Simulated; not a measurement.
With DFT-PBE with PAW potentials, LaSi2Ni2 in the tetragonal phase (I4/mmm; La on 2a, Si on 4e, Ni on 4d) relaxes to a = 4.120 Å, c = 9.690 Å. Against the elements it lies at -0.78 eV/atom, with no fitted shifts.

Electronic character: metallic (no gap).

The first step of the workflow began from a Materials Project structure, measured or hypothetical; the Crystallography Open Database files this formula in space group No. 139, but the cells were not matched. Whether it is the stable phase at ambient conditions was not checked. Symmetry was held in the PBE relaxation; its stability against distortions is not shown here. No spin polarisation was allowed. The references are the lowest solids computed at this level, not always the standard phases. Scalar-relativistic: spin–orbit coupling is off unless named, which matters more the heavier the elements.

Potentials: the later of the program's two PAW sets.
